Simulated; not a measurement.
An unnamed-code run. Input:

Unnamed-code input:
```yaml
crystal:
  lattice:
    - [3.3231065507, 0.0, 0.0]
    - [-1.6615532753, 2.8778946924, 0.0]
    - [0.0, 0.0, 5.3734621765]
  atoms:
    - { symbol: In, position: [0.3333333333, 0.6666666667, 0.25] }
    - { symbol: In, position: [0.6666666667, 0.3333333333, 0.75] }
kpoints:
  mp_grid: { grid: [14, 14, 8] }
basis: { xc_grid: 2 }
hamiltonian:
  xc: pbesol
  pseudopotentials: { kind: paw }
scf:
  occupations: { method: gaussian, width: 0.1 }
relax:
  f_tol: 0.01
  max_steps: 60
  cell: { stress_tol: 0.008 }
output: { eigenvalues: true }
```

Output (shortened):

```
Relaxation: its limit of steps is 60 (relax.max_steps)
Pseudopotentials: kind: paw
Pseudopotential: In, paw, valence charge 13
Functional definition: PBEsol
Crystal: 2 atoms, lattice volume = 51.389 Å³
Basis set: ecut = 420 eV, 1001 PW (Γ), exchange–correlation on 48×48×72 points (8 copies of the dense FFT grid, shifted against one another)
Bands: 17, of which v1, the nominal top of the filled ones, is band 13 counted from 1 (12 counted from 0)
Symmetry: 24 space group operations
Space group: P63/mmc (ITA 194), of the structure as read, at distance tolerance 3.7e-5 Å
k-points: 120 of 1568
PAW frozen core: In, regenerated for the run's functional, and the local potential with it
Initial wavefunctions: pseudopotential atomic-orbital guess
Eigensolver: davidson
Functional: x = pbesol(κ = 0.804, μ = 0.12345679012345678), c = pbesol(β = 0.046)
all-band conjugate gradients solve this SCF's bands
SCF 1 converged in 6 iterations: F = -11050.798367 eV  dr2 = 1.23e-8
relax step   1: F+E_penalty+E_count = -11050.79836714 eV  Δ(F+E_penalty+E_count) = +0.000e0 eV  max|allowed force component| = 5.089e-17 eV/Å  Δτ_max = 0.0000 Å  P = +0.138 GPa  Ω = 51.389 Å³  (6 SCF iters, dr2 threshold 1.00e-7 eV, accepted)
density extrapolation: transplant  |δρ|_rms = 1.233e-2 e/Å³  SAD shift = 5.186e-3 e/Å³
Crystal: 2 atoms, lattice volume = 51.554 Å³
Basis set: ecut = 420 eV, 1003 PW (Γ), exchange–correlation on 48×48×72 points (8 copies of the dense FFT grid, shifted against one another)
Initial density: handed on by an earlier stage of this run
Initial wavefunctions: those handed on with the density
SCF 2 converged in 4 iterations: F = -11050.799133 eV  dr2 = 7.22e-9
relax step   2: F+E_penalty+E_count = -11050.79913290 eV  Δ(F+E_penalty+E_count) = -7.658e-4 eV  max|allowed force component| = 1.110e-16 eV/Å  Δτ_max = 0.0000 Å  P = -0.018 GPa  Ω = 51.554 Å³  energy of the carried Pulay correction = -4.006e-5 eV  (4 SCF …
density extrapolation: transplant  |δρ|_rms = 1.228e-2 e/Å³  SAD shift = 5.078e-2 e/Å³
Crystal: 2 atoms, lattice volume = 51.740 Å³
Basis set: ecut = 420 eV, 1039 PW (Γ), exchange–correlation on 48×48×72 points (8 copies of the dense FFT grid, shifted against one another)
SCF 3 converged in 5 iterations: F = -11050.796789 eV  dr2 = 1.30e-8
relax step   3: F+E_penalty+E_count = -11050.79678934 eV  Δ(F+E_penalty+E_count) = +2.344e-3 eV  max|allowed force component| = 3.469e-17 eV/Å  Δτ_max = 0.0000 Å  P = -0.167 GPa  Ω = 51.740 Å³  energy of the carried Pulay correction = -9.092e-5 eV  (5 SCF …
density extrapolation: transplant  |δρ|_rms = 1.251e-2 e/Å³  SAD shift = 3.148e-2 e/Å³
Crystal: 2 atoms, lattice volume = 51.028 Å³
SCF 4 converged in 8 iterations: F = -11050.801966 eV  dr2 = 3.83e-13
relax step   4: F+E_penalty+E_count = -11050.80196641 eV  Δ(F+E_penalty+E_count) = -2.834e-3 eV  max|allowed force component| = 2.082e-17 eV/Å  Δτ_max = 0.0000 Å  P = +0.386 GPa  Ω = 51.028 Å³  energy of the carried Pulay correction = +8.439e-5 eV  (8 SCF iters, accepted)
density extrapolation: transplant  |δρ|_rms = 1.255e-2 e/Å³  SAD shift = 9.337e-3 e/Å³
Crystal: 2 atoms, lattice volume = 51.583 Å³
SCF 5 converged in 4 iterations: F = -11050.802332 eV  dr2 = 1.67e-8
relax step   5: F+E_penalty+E_count = -11050.80233180 eV  Δ(F+E_penalty+E_count) = -3.654e-4 eV  max|allowed force component| = 6.708e-17 eV/Å  Δτ_max = 0.0000 Å  P = -0.090 GPa  Ω = 51.583 Å³  energy of the carried Pulay correction = -4.988e-5 eV  (4 SCF …
density extrapolation: transplant  |δρ|_rms = 1.236e-2 e/Å³  SAD shift = 2.257e-3 e/Å³
Crystal: 2 atoms, lattice volume = 51.482 Å³
SCF 6 converged in 4 iterations: F = -11050.802396 eV  dr2 = 1.50e-9
relax step   6: F+E_penalty+E_count = -11050.80239634 eV  Δ(F+E_penalty+E_count) = -6.454e-5 eV  max|allowed force component| = 9.021e-17 eV/Å  Δτ_max = 0.0000 Å  P = -0.007 GPa  Ω = 51.482 Å³  energy of the carried Pulay correction = -2.549e-5 eV  (4 SCF …
density extrapolation: transplant  |δρ|_rms = 1.239e-2 e/Å³  SAD shift = 6.377e-4 e/Å³
Crystal: 2 atoms, lattice volume = 51.466 Å³
Basis set: ecut = 420 eV, 1015 PW (Γ), exchange–correlation on 48×48×72 points (8 copies of the dense FFT grid, shifted against one another)
SCF 7 converged in 4 iterations: F = -11050.802402 eV  dr2 = 1.25e-10
relax step   7: F+E_penalty+E_count = -11050.80240195 eV  Δ(F+E_penalty+E_count) = -5.613e-6 eV  max|allowed force component| = 6.476e-17 eV/Å  Δτ_max = 0.0000 Å  P = +0.007 GPa  Ω = 51.466 Å³  energy of the carried Pulay correction = -2.180e-5 eV  (4 SCF …
density extrapolation: transplant  |δρ|_rms = 1.240e-2 e/Å³  SAD shift = 1.702e-4 e/Å³
Crystal: 2 atoms, lattice volume = 51.473 Å³
SCF 8 converged in 4 iterations: F = -11050.802401 eV  dr2 = 1.70e-11
relax step   8: F+E_penalty+E_count = -11050.80240051 eV  Δ(F+E_penalty+E_count) = +1.439e-6 eV  max|allowed force component| = 3.238e-17 eV/Å  Δτ_max = 0.0000 Å  P = +0.000 GPa  Ω = 51.473 Å³  energy of the carried Pulay correction = -2.356e-5 eV  (4 SCF …
Crystal: 2 atoms, lattice volume = 51.473 Å³
Basis set: ecut = 420 eV, 1015 PW (Γ), exchange–correlation on 48×48×80 points (8 copies of the dense FFT grid, shifted against one another)
Initial wavefunctions: pseudopotential atomic-orbital guess (no wavefunctions were taken with the density)
SCF 9 converged in 6 iterations: F = -11050.802419 eV  dr2 = 2.90e-13
relax step   9: F+E_penalty+E_count = -11050.80241908 eV  Δ(F+E_penalty+E_count) = -1.857e-5 eV  max|allowed force component| = 4.163e-17 eV/Å  Δτ_max = 0.0000 Å  P = -0.001 GPa  Ω = 51.473 Å³  stress off target by 2.62e-3 GPa  SCF on the basis re-selected at …
SCF converged after 6 iterations
Free energy (F): -11050.802419 eV
Harris-Foulkes:  -11050.802419 eV  (|F-HF|=3.64e-12)
Internal energy: -11050.798686 eV  (E = F + TS)
E sigma→0 (E₀):  -11050.800553 eV
Entropy (-TS):   -0.003733 eV (-1.866 meV/atom)
Fermi energy:    10.383422 eV
--- Per-component energies (eV) ---
  E_band       = -44.001741
  E_kinetic    = 483.543301
  E_local      = -2132.187801  (includes V_loc(G=0)·N_el)
  E_nonlocal   = 734.727446
  E_hartree    = 833.982814
  E_xc         = -428.506548
  E_vxc        = -201.337046  (∫ρ·V_xc dr)
  E_paw        = -8162.508147  (= ΣΔE_a)
  E_vpaw       = -596.713299  (= ΣTr[D̂ρ^β])
  E_aug_tail   = 0.000050  (compensation charges beyond the density's cutoff)
  E_ewald      = -2380.321607
  E_core_change = 0.471805  (= ΣΔE_core)
  E_smearing   = -0.003733  (= −TS)
  E_closure    = 0.000000  (closes the sum)
  Σ components = -11050.802419   (vs F -11050.802419, Δ=0.00e0)
--- Forces (eV/Å), atoms counted from 1 ---
  atom   1  In     0.00000000     0.00000000     0.00000000
  atom   2  In     0.00000000     0.00000000     0.00000000
  max |Σ_I F_I| component: 9.25e-18 eV/Å
--- Stress (GPa, compression-positive) ---
       -0.000129       0.000000       0.000000
        0.000000      -0.000129       0.000000
        0.000000       0.000000      -0.002622
  P = ⅓ Tr σ = -0.0010 GPa (-0.010 kbar)
  The stress holds the Pulay correction. Without it, at fixed plane waves, as pw.x and ABINIT print it: P = -0.0399 GPa
  The stress includes an estimate of the error left by incomplete SCF convergence (largest component  0.0000 GPa; it does not cover the PAW one-centre terms).
--- Band table (eV; the first three rows and the last of 120) ---
  k-point 0: bands = ["-4.3284", "-4.2725", "-4.2272", "-4.2272", "-4.1993", "-4.1993", "-4.1083", "-4.1083", "-3.9266", "-3.9266", "0.6410", "5.6791", "6.7647", "19.1180", "19.1180", "20.4389", "20.9308"]
  k-point 1: bands = ["-4.3250", "-4.2730", "-4.2318", "-4.2318", "-4.2032", "-4.2032", "-4.0957", "-4.0957", "-3.9307", "-3.9307", "0.7247", "4.8106", "7.7983", "19.1901", "19.1901", "19.2323", "20.8952"]
  k-point 2: bands = ["-4.3158", "-4.2755", "-4.2392", "-4.2392", "-4.2134", "-4.2134", "-4.0655", "-4.0655", "-3.9433", "-3.9433", "0.9770", "3.7220", "9.3806", "17.1843", "19.3999", "19.3999", "20.7630"]
  k-point 119: bands = ["-4.2997", "-4.2997", "-4.1754", "-4.1754", "-4.1201", "-4.1201", "-4.0445", "-4.0445", "-3.9163", "-3.9163", "7.8164", "7.8164", "8.8269", "8.8269", "10.3279", "10.3279", "17.5788"]
  band table: 17 of 17 bands, residual norms ≤ 1.0e-3 eV
--- Relaxed structure (8 steps of the walk, 7 accepted, 1 SCFs on fresh bases) ---
  F+E_penalty+E_count = -11050.80241908 eV   max|allowed force component| = 4.163e-17 eV/Å   (the final SCF, on the basis selected at the relaxed cell)
to start a new deck from the relaxed geometry:
  cell:  # Å, volume = 51.4734 Å³
    - [3.284131667059632, -2.8528899613859284e-11, 0.0]
    - [-1.642065833505109, 2.8441414530608435, 0.0]
    - [0.0, 0.0, 5.510750123710017]
  atoms:
    - { symbol: In, position: [0.3333333333333333, 0.6666666666666667, 0.25] }
    - { symbol: In, position: [0.6666666666666666, 0.33333333333333337, 0.7500000000000001] }
```

Cost: about 60 core-seconds (a rough figure) on shared cores.

Space group P6_3/mmc (hcp (Mg type)). The first step of the workflow began from a Materials Project structure, measured or hypothetical; the Crystallography Open Database copy checked does not list it. It is not the phase usual at ambient conditions (space group No. 139). The PBEsol relaxation kept the symmetry of its start; its stability against distortions is not shown here. Spin–orbit coupling is left out wherever it is not named.

Potentials: the later of the program's two PAW sets.

The unnamed code is a plane-wave DFT program.
